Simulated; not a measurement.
TiO2 in space group Pbcn (No. 60; Ti on 4c, O on 8d) at seven volumes, DFT-LDA with PAW potentials, shape and atoms relaxed at each. One row is withheld.

| V (Å³/atom) | P (GPa) | gap on the k-mesh (eV) |
|---|---|---|
| 8.984 | 26.41 | 2.93 |
| 9.280 | 16.58 | 2.90 |
| 9.576 | 7.74 | 2.79 |
| 9.872 | 0.00 | 2.68 |
| 10.168 | -6.67 | 2.57 |
| 10.464 | -12.31 | 2.47 |
| 10.761 | ? | ? |

### Question
Fit the shown pressures and predict the withheld one.

### Answer
P = (3/2)B₀(x^(7/2) − x^(5/2))[1 + (3/4)(B′ − 4)(x − 1)] with x = (V₀/V)^(2/3). Least squares on the six rows gives V₀ = 9.875 Å³/atom, B₀ = 237 GPa, B′ = 3.52. At V = 10.761, x = 0.9443 and P = -17.49 GPa. The run itself gave -16.86 GPa.

### Question
Do the same for the gap.

### Answer
A parabola in y = ln(V/V₀) gives E_g = 2.69 + (-3.5)y + (-9)y² eV; at y = 0.0859 that is 2.33 eV. The run gave 2.42 eV, so one parabola does not hold over the whole range; the edges may move to other bands or points.

This is a known high-pressure phase of the composition, computed here at zero temperature, under compression and tension. Symmetry was held in the LDA relaxation; of distortions, only those at the zone centre were tested, and only at the zero-pressure volume. The run is not spin-polarised.

Potentials: the later of the program's two PAW sets.
